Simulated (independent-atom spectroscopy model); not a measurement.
## X-ray reflectivity of NbN / Si₃N₄ / Sn / InP

Calculated: specular X-ray reflectivity by Parratt recursion with Névot-Croce roughness and Henke factors; no beam divergence or background; θ is the grazing angle of incidence, not 2θ. Photon energy 8047.8 eV; layers from the top.

| layer | density (g/cm³) | thickness (nm) | roughness of its top (nm) |
| --- | --- | --- | --- |
| NbN | 8.2 | 6.69 | 0.72 |
| Si₃N₄ | 2.88 | 1.7 | 0.2 |
| Sn | 6.24 | 48.6 | 0.29 |
| InP | 4.81 | substrate | 0.55 |

(θ (°), log₁₀ R): (0.070, -0.01), (0.090, -0.01), (0.110, -0.01), (0.130, -0.02), (0.150, -0.02), (0.170, -0.02), (0.190, -0.03), (0.210, -0.03), (0.230, -0.04), (0.250, -0.04), (0.270, -0.05), (0.290, -0.07), (0.310, -0.10), (0.330, -0.17), (0.350, -0.31), (0.370, -0.47), (0.390, -0.56), (0.410, -0.68), (0.430, -0.73), (0.450, -0.83), (0.470, -0.89), (0.490, -0.94), (0.510, -1.06), (0.530, -1.12), (0.550, -1.18), (0.570, -1.32), (0.590, -1.41), (0.610, -1.47), (0.630, -1.63), (0.650, -1.80), (0.670, -1.88), (0.690, -2.03), (0.710, -2.32), (0.730, -2.53), (0.750, -2.69), (0.770, -3.14), (0.790, -4.19), (0.810, -4.29), (0.830, -4.38), (0.850, -3.39), (0.870, -3.01), (0.890, -2.95), (0.910, -2.87), (0.930, -2.68), (0.950, -2.59), (0.970, -2.63), (0.990, -2.62), (1.010, -2.54), (1.030, -2.53), (1.050, -2.61), (1.070, -2.64), (1.090, -2.61), (1.110, -2.65), (1.130, -2.76), (1.150, -2.84), (1.170, -2.85), (1.190, -2.92), (1.210, -3.08), (1.230, -3.21), (1.250, -3.25)

The reflectivity stays below one half from 0.35° on. Away from its ends the grid shows 3 minima deeper than 0.02 in log₁₀ R, and log₁₀ R is -3.2 at 1.25°. Above the critical angle this step would barely resolve the fastest fringes.
